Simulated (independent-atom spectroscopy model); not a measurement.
Calculated thin-foil intensities (RBEB ionisation, xraylib yields and rates) for an ideal detector. Only a fixed set of main lines is modelled (Kα, Kβ; from Sc Lℓ, Lη, Lα, Lβ1-4,6,15, Lγ1-3; from Gd Mα and Mβ, which are rough), and Siegbahn partners within 80 eV are merged at their weighted mean. Lines under 0.5 % are left out. Conditions: 120 keV beam, spectrum up to 40 keV.

Q: Every element of the compound shows at least one peak. Which elements are present, and in what ratio?

```
energy (keV)  relative intensity
       0.525               100.0
       0.677                 7.0
       1.037                 2.4
       1.041                42.6
       1.068                0.90
       1.188                48.2
       1.219                20.4
       1.291                 2.6
       4.633                 1.7
       5.146                0.51
       5.228                42.8
       5.722                18.7
       5.723                 2.8
       5.829                 4.2
       6.090                 7.0
       6.604                 3.2
       6.894                 1.7
       9.876                36.2
      10.980                 5.2
      36.847                 1.6
      37.361                 3.0
```

In this model the signal per atom, relative to the largest, is 0.518 for the peak at 0.525, 0.584 for the peak at 0.677, 1.00 for the peak at 1.188, 0.706 for the peak at 1.041, 0.887 for the peak at 5.228.

A: Na₅Nd₄Ge₄O₁₆F. Assignments: 0.525 O Kα1,2, 0.677 F Kα1,2, 1.037 Ge Lℓ, 1.041 Na Kα1,2, 1.068 Ge Lη, 1.188 Ge Lα1,2, 1.219 Ge Lβ1, 1.291 Ge Lβ3,4, 4.633 Nd Lℓ, 5.146 Nd Lη, 5.228 Nd Lα1,2, 5.722 Nd Lβ1, 5.723 Nd Lβ4, 5.829 Nd Lβ3, 6.090 Nd Lβ2,15, 6.604 Nd Lγ1, 6.894 Nd Lγ2,3, 9.876 Ge Kα1,2, 10.980 Ge Kβ1,3, 36.847 Nd Kα2, 37.361 Nd Kα1. Intensity over signal per atom gives O 100.0/0.518 ≈ 190, F 7.0/0.584 ≈ 12, Ge 48.2/1.00 ≈ 48, Na 42.6/0.706 ≈ 60, Nd 42.8/0.887 ≈ 48, in the ratio 16 : 1 : 4 : 5 : 4.
